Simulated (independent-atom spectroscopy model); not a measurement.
Ti₃GeC₂: X-ray fluorescence

Material: Ti₃GeC₂, density 5.41 g/cm³ (from a DFT-relaxed cell). Simulated primary fluorescence of a thick homogeneous sample (Sherman equation, xraylib cascade cross sections); no secondary enhancement or detector response. Only a fixed set of main lines is modelled (Kα, Kβ; from Sc Lℓ, Lη, Lα, Lβ1-4,6,15, Lγ1-3; from Gd Mα and Mβ, which are rough), and Siegbahn partners within 80 eV are merged at their weighted mean. Lines under 1 keV or 0.3 % are left out.

Conditions: 59.54 keV photons, incidence 45°, take-off 45° from the surface.

```csv
energy (keV),assignment,relative intensity,depth (μm)
4.509,"Ti Kα1,2",13.0,7.8
4.932,"Ti Kβ1,3",2.1,9.9
9.876,"Ge Kα1,2",100.0,16
10.980,"Ge Kβ1,3",19.1,21
11.101,Ge Kβ2,0.43,22
```

The depth is the 1/e sampling depth of each line in this geometry.

Question: How do the shares of the listed intensity compare with the atomic fractions?

Answer: Ge: 88.8 % of the intensity, 16.7 % of the atoms; Ti: 11.2 % of the intensity, 50.0 % of the atoms. Excitation, fluorescence yield and absorption in the matrix differ from line to line. No peak is listed for C (not excited, outside the range or under the cut).
